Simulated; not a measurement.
How the vibrations of NbH$_{2}$ change with volume

Theory: DFT LDA, scalar-relativistic, plane waves, PAW. Plane waves to 420 eV; Γ-centred k mesh 16×16×16; Fermi-Dirac smearing of 0.15 eV. No spin polarisation. Phonons by linear response, acoustic sum rule imposed.

The cell, relaxed at this level:
```cif
data_structure
_symmetry_space_group_name_H-M 'P 1'
_symmetry_Int_Tables_number 1
_cell_length_a 3.1805
_cell_length_b 3.1805
_cell_length_c 3.1805
_cell_angle_alpha 60.000
_cell_angle_beta 60.000
_cell_angle_gamma 60.000
_cell_volume 22.75
loop_
_atom_site_label
_atom_site_type_symbol
_atom_site_fract_x
_atom_site_fract_y
_atom_site_fract_z
_atom_site_occupancy
Nb1 Nb 0.00000 0.00000 0.00000 1
H1 H 0.25000 0.25000 0.25000 1
H2 H 0.75000 0.75000 0.75000 1
```

In a metal, frequencies depend on the k mesh and the smearing, soft modes most.

Cells at 0.98 and 1.02 times the equilibrium volume were relaxed in shape and atoms as far as symmetry leaves them free; γ = −d ln ν / d ln V, modes matched by rank.

Question: Give the optical frequencies at Γ (cm⁻¹) at the three volumes and the mode Grüneisen parameters.

Answer:
```tsv
0.98 V	V	1.02 V	γ	degeneracy
1167	1132	1098	1.51	3
1344	1313	1283	1.16	3
```

Question: What pressures hold the two strained cells, and what bulk modulus follows?

Answer: 4.17 GPa at 0.98 V and -3.77 GPa at 1.02 V, so B = −dP/d ln V ≈ 198 GPa.

Wall times, where recorded: LDA single point (2 runs, 3 atoms), 2.3 to 2.5 s each; LDA cell relaxation (3 atoms), 11 s; LDA phonon run (3 runs), 25 s each. They ran on one thread of Arm Neoverse V1. The times give a sense of scale, and aren't a controlled comparison. The hosts were shared, and the program was a development build.
